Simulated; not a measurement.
Problem. Free-standing sheets of C, γ-graphyne-type layer and TiGe2N4, MA2Z4 (octahedral core, outer Z over the far inner Z)-type layer are relaxed with plane-wave PAW r²SCAN+D4, and their levels computed with HSE06. Aligned at the vacuum level, what band offsets and what type of junction result?

Solution. C: VBM -5.61, CBM -4.64 eV; TiGe2N4: VBM -6.88, CBM -5.02 eV. Valence offset 1.27 eV (C higher), conduction offset 0.39 eV (TiGe2N4 lower): type II (staggered).

Mismatch of the primitive lattice constants: 6.849 against 3.041 Å, 125.2 %.

Natural alignment of Kohn–Sham levels: no interface dipole, strain or quasiparticle shift.

All cells were relaxed under the symmetry of their starts (and spin orders); stability against distortions was not tested throughout. Rows with no word on spin ran without spin polarisation. Scalar-relativistic: spin–orbit coupling is off unless named, which matters more the heavier the elements. Constructed layers (a layer type filled with these elements): C, γ-graphyne-type layer; TiGe2N4, MA2Z4 (octahedral core, outer Z over the far inner Z)-type layer.

Potentials: the later of the program's two PAW sets.

Edges and masses are those of Kohn–Sham bands, whose gap is no quasiparticle gap.
